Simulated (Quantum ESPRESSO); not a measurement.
pw.x input (Quantum ESPRESSO 7.5; PBEsol, PseudoDojo standard norm-conserving files, scalar-relativistic):

```
&CONTROL
  calculation = 'scf'
  pseudo_dir = './pseudo'
  outdir = './out'
  tprnfor = .true.
  tstress = .true.
/
&SYSTEM
  ibrav = 0
  nat = 8
  ntyp = 2
  ecutwfc = 72.0
  ecutrho = 288.0
  occupations = 'smearing'
  smearing = 'fd'
  degauss = 0.002
  nbnd = 10
/
&ELECTRONS
  conv_thr = 8e-10
/
ATOMIC_SPECIES
H 1.0080 H.upf
Al 26.9815 Al.upf
CELL_PARAMETERS angstrom
  2.203700138000   1.272306868000   3.903530000000
 -2.203700138000   1.272306868000   3.903530000000
  0.000000000000  -2.544613735000   3.903530000000
ATOMIC_POSITIONS crystal
H   0.382620000000   0.750000000000   0.117380000000
H   0.617380000000   0.250000000000   0.882620000000
H   0.117380000000   0.382620000000   0.750000000000
H   0.882620000000   0.617380000000   0.250000000000
H   0.750000000000   0.117380000000   0.382620000000
H   0.250000000000   0.882620000000   0.617380000000
Al   0.500000000000   0.500000000000   0.500000000000
Al   0.000000000000   0.000000000000   0.000000000000
K_POINTS automatic
8 8 8 0 0 0
```

End of the output:

```

[...]
     the Fermi energy is     2.6242 ev
!    total energy              =     -16.18009911 Ry
     estimated scf accuracy    <          9.0E-11 Ry
     smearing contrib. (-TS)   =      -0.00000000 Ry
     internal energy E=F+TS    =     -16.18009911 Ry
     The total energy is F=E-TS. E is the sum of the following terms:
     one-electron contribution =       4.79558212 Ry
     hartree contribution      =       1.66112979 Ry
     xc contribution           =      -8.54676519 Ry
     ewald contribution        =     -14.09004583 Ry
     convergence has been achieved in   8 iterations
     Forces acting on atoms (cartesian axes, Ry/au):
     atom    1 type  1   force =     0.00241038    0.00417491   -0.00000000
     atom    2 type  1   force =    -0.00241038   -0.00417491    0.00000000
     atom    3 type  1   force =    -0.00482077   -0.00000000   -0.00000000
     atom    4 type  1   force =     0.00482077    0.00000000    0.00000000
     atom    5 type  1   force =     0.00241038   -0.00417491    0.00000000
     atom    6 type  1   force =    -0.00241038    0.00417491   -0.00000000
     atom    7 type  2   force =     0.00000000   -0.00000000   -0.00000000
     atom    8 type  2   force =     0.00000000   -0.00000000   -0.00000000
     Total force =     0.011808     Total SCF correction =     0.000000
     Computing stress (Cartesian axis) and pressure
          total   stress  (Ry/bohr**3)                   (kbar)     P=       14.15
   0.00009835   0.00000000   0.00000000           14.47        0.00        0.00
  -0.00000000   0.00009835  -0.00000000           -0.00       14.47       -0.00
   0.00000000  -0.00000000   0.00009190            0.00       -0.00       13.52
```
In a gapped system the printed Fermi energy is only some level inside the gap.

Geometry of the Materials Project entry, not relaxed at this level.
